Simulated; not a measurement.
An input:

Input:
```yaml
crystal:
  lattice:
    - [2.9571022285, 0.0, 0.0]
    - [-1.4785511143, 2.5609256515, 0.0]
    - [0.0, 0.0, 7.621]
  atoms:
    - { symbol: Mo, position: [0.3333333333, 0.6666666667, 0.6994] }
    - { symbol: Mo, position: [0.3333333333, 0.6666666667, 0.3006] }
    - { symbol: Si, position: [0.0, 0.0, 0.0] }
    - { symbol: B, position: [0.0, 0.0, 0.5] }
    - { symbol: B, position: [0.6666666667, 0.3333333333, 0.5] }
kpoints:
  mp_grid: { grid: [9, 9, 3] }
basis: { xc_grid: 2 }
hamiltonian:
  xc: pbe
  pseudopotentials: { paw: { folder: ./paw }, kind: paw }
scf:
  occupations: { method: gaussian, width: 0.05 }
relax:
  f_tol: 0.02
  max_steps: 150
  cell: {}
output: { eigenvalues: true }
```

Q: How many symmetry operations and irreducible k-points will the run report?

A: 12 operations, 24 of 243 k-points.

Q: With a cutoff of 420 eV, how many plane waves at Γ?

A: 1117.

It took about 30 core-seconds (a rough figure) on shared server cores.

Space group P-6m2. The start of the workflow was typed in or built on a structure type; neither database checked (COD, Materials Project) lists it. Whether it is the stable phase at ambient conditions was not checked. Symmetry was held in the PBE relaxation; its stability against distortions is not shown here. The run is not spin-polarised.

Potentials: the earlier of the program's two PAW sets.

The program is a plane-wave DFT code.
